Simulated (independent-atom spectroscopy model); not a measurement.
Model calculation of the angle-resolved photoelectron peak ratio of a uniform film on a substrate, with effective attenuation lengths from TPP-2M inelastic mean free paths (nominal band gaps) corrected for elastic scattering by the single-scattering albedo, Dirac-Hartree-Slater cross sections, magic-angle geometry in the dipole approximation. Angles are from the surface normal. Film ZrO₂ (5.46 g/cm³) on InP (4.81 g/cm³), photon energy 1486.7 eV, peaks O 1s (film) and In 3d5/2 (substrate).

Attenuation lengths: 1.59 nm for the film peak in the film, 1.71 nm for the substrate peak in the film and 1.98 nm in the substrate.

Q: The model is R = R∞·[1 − exp(−d/(L_f cos θ))]/exp(−d/(L_s cos θ)), with L_f and L_s the lengths of the film and substrate peaks in the film, and R∞ = 0.4800 the ratio of the two bulk signals. How thick is the film?

| emission angle (°) | film/substrate ratio |
| --- | --- |
| 0 | 0.214 |
| 10 | 0.218 |
| 20 | 0.231 |
| 30 | 0.254 |
| 40 | 0.295 |
| 45 | 0.326 |
| 50 | 0.368 |
| 55 | 0.427 |

A: d = 0.60 nm. At normal emission 1 − exp(−d/L_f) = 0.314 and exp(−d/L_s) = 0.704, which gives R ≈ 0.214.
